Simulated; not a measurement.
Input:

NbIr:
```yaml
crystal:
  lattice:
    - [4.55810, 0.00000, 0.00000]
    - [0.00000, 2.81814, 0.00000]
    - [0.00000, 0.00000, 4.87155]
  atoms:
    - { symbol: Ir, position: [0.25000, 0.00000, 0.81363] }
    - { symbol: Ir, position: [0.75000, 0.00000, 0.18637] }
    - { symbol: Nb, position: [0.25000, 0.50000, 0.30787] }
    - { symbol: Nb, position: [0.75000, 0.50000, 0.69213] }
```

This is the PBEsol-relaxed structure.

Q: All from the unnamed program at the PBEsol level (PAW), unless another level is named. Give the density of states at the Fermi level.

A: 0.91 states/eV per atom (mean over ±0.08 eV).

Q: Predict the formation energy from the elements (no fitted shifts).

A: -0.50 eV/atom.

Space group Pmma. The start of the workflow was typed in or built on a structure type; the Crystallography Open Database copy checked does not list it. COD files the formula under space group No. 123, so this cell is another polymorph or a model. Its standing as an ambient phase is unchecked. Symmetry was held in the PBEsol relaxation; its stability against distortions is not shown here. No spin polarisation was allowed. The references are the lowest solids computed at this level, not always the standard phases. Scalar-relativistic: spin–orbit coupling is off unless named, which matters more the heavier the elements.

Potentials: the earlier of the program's two PAW sets. The files were generated under PBE; for other functionals the program regenerates the frozen cores, and for LDA and PBEsol the local potential too.
